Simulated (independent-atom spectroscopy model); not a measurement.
## X-ray reflectivity of TiN / WS₂ / Al₂O₃

Model calculation of the specular X-ray reflectivity by Parratt recursion with Névot-Croce roughness and Henke factors; no beam divergence or background; θ is the grazing angle of incidence, not 2θ. Photon energy 10000 eV; layers from the top.

```tsv
layer	density (g/cm³)	thickness (nm)	roughness of its top (nm)
TiN	4.62	1.62	0.54
WS₂	7.3	6.86	0.37
Al₂O₃	3.95	substrate	0.92
```

(θ (°), log₁₀ R): (0.100, -0.02), (0.150, -0.03), (0.200, -0.05), (0.250, -0.30), (0.300, -0.63), (0.350, -1.02), (0.400, -1.48), (0.450, -2.02), (0.500, -2.57), (0.550, -2.80), (0.600, -2.79), (0.650, -2.82), (0.700, -2.96), (0.750, -3.19), (0.800, -3.52), (0.850, -3.93), (0.900, -4.30), (0.950, -4.38), (1.000, -4.35), (1.050, -4.38), (1.100, -4.51), (1.150, -4.73), (1.200, -5.01), (1.250, -5.23), (1.300, -5.27), (1.350, -5.22), (1.400, -5.20), (1.450, -5.22), (1.500, -5.28), (1.550, -5.37), (1.600, -5.44), (1.650, -5.51), (1.700, -5.55), (1.750, -5.60), (1.800, -5.65), (1.850, -5.71), (1.900, -5.79), (1.950, -5.87), (2.000, -5.96), (2.050, -6.05), (2.100, -6.14), (2.150, -6.24), (2.200, -6.33), (2.250, -6.44), (2.300, -6.55), (2.350, -6.66), (2.400, -6.78), (2.450, -6.90), (2.500, -7.03), (2.550, -7.16), (2.600, -7.30), (2.650, -7.44), (2.700, -7.58), (2.750, -7.73), (2.800, -7.87), (2.850, -8.02), (2.900, -8.17), (2.950, -8.31), (3.000, -8.45), (3.050, -8.57)

The reflectivity stays below one half from 0.3° on. Away from its ends the grid shows 2 minima deeper than 0.02 in log₁₀ R, and log₁₀ R is -8.6 at 3.05°.
